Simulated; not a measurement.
ZrS2:
```
CELL_PARAMETERS angstrom
      3.63504     0.00000     0.00000
     -1.81752     3.14804     0.00000
      0.00000     0.00000     5.71961
ATOMIC_POSITIONS crystal
  Zr 0.00000 0.00000 0.00000
  S  0.66667 0.33333 0.74470
  S  0.33333 0.66667 0.25530
```

Tensor components refer to the Cartesian frame of this cell.

Task: Give the high-frequency dielectric tensor and the Born effective charge tensors of the independent atoms from DFPT, the unnamed program at the PBE+D3(BJ) level (PAW).

Result: 
ε∞:
```
11.9  0.00  0.00
0.00  11.9  0.00
0.00  0.00  6.52
```
Z* of atom 1 (Zr), rows: field, columns: displacement, in e:
```
6.95  0.00  0.00
0.00  6.95  0.00
0.00  0.00  2.10
```
Z* of atom 2 (S), rows: field, columns: displacement, in e:
```
-3.47   0.00   0.00
 0.00  -3.47   0.00
 0.00   0.00  -1.05
```

Static charges for comparison (Bader): Zr1 +2.06, S2 -1.03 e. Born charges measure polarisation by displacement and can exceed these by far.

Space group P-3m1 (CdI2 type). The cell was relaxed with PBE+D3(BJ) under the symmetry of its start. No spin polarisation was allowed. Spin–orbit coupling is left out wherever it is not named.

Potentials: the later of the program's two PAW sets.
